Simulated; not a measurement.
A starting guess for Ti2AlB2:

```
CELL_PARAMETERS angstrom
      2.93881     0.00000     0.00000
     -1.46941     2.54508     0.00000
      0.00000     0.00000     7.57380
ATOMIC_POSITIONS crystal
  Ti 0.33333 0.66667 0.69940
  Ti 0.33333 0.66667 0.30060
  Al 0.00000 0.00000 0.00000
  B  0.00000 0.00000 0.50000
  B  0.66667 0.33333 0.50000
```

Question: What pressure and largest force component does the unnamed program at the r²SCAN level (PAW) find here?

Answer: 13.3 GPa and 1.08 eV/Å.

Question: Cell and atoms are relaxed under the start's symmetry. What changes?

Answer: The volume grows by 6.0 % and the energy changes by -34 meV/atom; space group P-6m2. Structure at the end of this first relaxation, on a coarse k-mesh:
```
CELL_PARAMETERS angstrom
      3.00578     0.00000     0.00000
     -1.50289     2.60308     0.00000
      0.00000     0.00000     7.67494
ATOMIC_POSITIONS crystal
  Ti 0.33333 0.66667 0.70365
  Ti 0.33333 0.66667 0.29635
  Al 0.00000 0.00000 0.00000
  B  0.00000 0.00000 0.50000
  B  0.66667 0.33333 0.50000
```

The start of the workflow was typed in or built on a structure type; neither database checked (COD, Materials Project) lists it. Its standing as an ambient phase is unchecked. The cell was relaxed with r²SCAN under the symmetry of its start; its stability against distortions is not shown here. The run is not spin-polarised.

Potentials: the earlier of the program's two PAW sets. The files were generated under PBE; for other functionals the program regenerates the frozen cores, and for LDA and PBEsol the local potential too.
